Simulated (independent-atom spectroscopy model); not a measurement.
## Photoelectron survey of Hf₂Sb₃Te

Material: Hf₂Sb₃Te, density 9.372 g/cm³ (from a DFT-relaxed cell). Peak areas are calculated for a homogeneous solid (computed cross sections, dipole angular factors, TPP-2M paths, tabulated binding energies of the elements, no chemical shifts). The TPP-2M gap parameter is set to 0, which shortens the paths if the solid is an insulator. At this photon energy non-dipole terms are ignored and TPP-2M is extrapolated. Listed are full shells bound by more than 14 eV, with kinetic energy above 150 eV and area above 1 % of the strongest (a doublet is listed only if both partners pass the cuts on binding and kinetic energy, and then whole if its stronger partner passes 1 %); Auger lines and the 2s levels of N, O and F are left out, and shallow levels are bands in real solids.

Input settings:

```yaml
task: "xps"
elements: ["Hf", "Sb", "Te"]
counts: [2, 3, 1]
density: 9.372   # g/cm^3
photon_energy: 9251.7   # eV
source_analyser_angle: 90   # deg
valence_electrons: 29
tpp_gap_parameter: 0.0   # eV
```

Conditions: photon energy 9251.7 eV, 90° between source and analyser.

Peaks as binding energy (eV) (assignment, relative intensity): 29.9 (Hf 5p3/2, 2.0), 38.0 (Hf 5p1/2, 1.3), 64.2 (Hf 5s, 1.6), 95.6 (Sb 4p, 7.3), 103.3 (Te 4p, 2.7), 153.2 (Sb 4s, 4.7), 169.4 (Te 4s, 1.7), 211.5 (Hf 4d5/2, 6.7), 220.0 (Hf 4d3/2, 5.3), 380.7 (Hf 4p3/2, 14.7), 438.2 (Hf 4p1/2, 8.6), 528.2 (Sb 3d5/2, 5.1), 537.5 (Sb 3d3/2, 3.7), 538.0 (Hf 4s, 8.9), 573.0 (Te 3d5/2, 1.9), 583.4 (Te 3d3/2, 1.4), 766.4 (Sb 3p3/2, 23.8), 812.7 (Sb 3p1/2, 13.6), 820.8 (Te 3p3/2, 8.6), 870.8 (Te 3p1/2, 4.9), 940.0 (Sb 3s, 20.8), 1006.0 (Te 3s, 7.3), 1662.0 (Hf 3d5/2, 30.3), 1716.0 (Hf 3d3/2, 23.3), 2107.0 (Hf 3p3/2, 55.9), 2365.0 (Hf 3p1/2, 31.2), 2601.0 (Hf 3s, 27.8), 4132.0 (Sb 2p3/2, 100.0), 4341.0 (Te 2p3/2, 35.1), 4380.0 (Sb 2p1/2, 55.8), 4612.0 (Te 2p1/2, 19.5), 4698.0 (Sb 2s, 62.1), 4939.0 (Te 2s, 20.6).

**Question.** How do the shares of the listed intensity compare with the atomic fractions?

**Answer.** Sb: 48.0 % of the intensity, 50.0 % of the atoms; Hf: 35.2 % of the intensity, 33.3 % of the atoms; Te: 16.8 % of the intensity, 16.7 % of the atoms. Subshell cross sections and mean free paths differ from peak to peak.
